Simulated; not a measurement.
LiHg:
```xyz
2
Lattice="3.3382 0.0000 0.0000 0.0000 3.3382 0.0000 0.0000 0.0000 3.3382" Properties=species:S:1:pos:R:3 pbc="T T T"
Li     1.6691     1.6691     1.6691
Hg     0.0000     0.0000     0.0000
```

Relaxed with PBE. Special points in fractions of this cell's reciprocal vectors: Γ (0.000, 0.000, 0.000); X (0.000, 0.500, 0.000); M (0.500, 0.500, 0.000); R (0.500, 0.500, 0.500).

Q: List the band energies nearest the Fermi level at these points for PBE (plane waves, PAW).

A: In eV from the Fermi level; about four levels below and three above (degenerate sets whole), none deeper than 8.9 eV; … stands for higher levels left out; points with the same levels are listed once.

```tsv
k	below	above
Γ	-7.82 -7.82 -6.74 -6.74 -6.74	5.01 5.01 5.01
X	-7.14 -7.14 -6.71 -4.64 -2.41	9.00 9.00 9.75 9.75
M	-6.34 -1.95 -0.99 -0.99	5.07 9.93 …
R	-7.71 -7.71 -7.71 -6.31 -6.31	0.77 2.36 2.36 2.36
```

Space group Pm-3m (CsCl type). The workflow started from a Materials Project entry (that database holds measured and hypothetical structures alike); the Crystallography Open Database files this formula in space group No. 221, but the cells were not matched. Its standing as an ambient phase is unchecked. Symmetry was held in the PBE relaxation; whether a distortion lowers the energy is not shown. Spin–orbit coupling is left out wherever it is not named.

Potentials: the later of the program's two PAW sets.
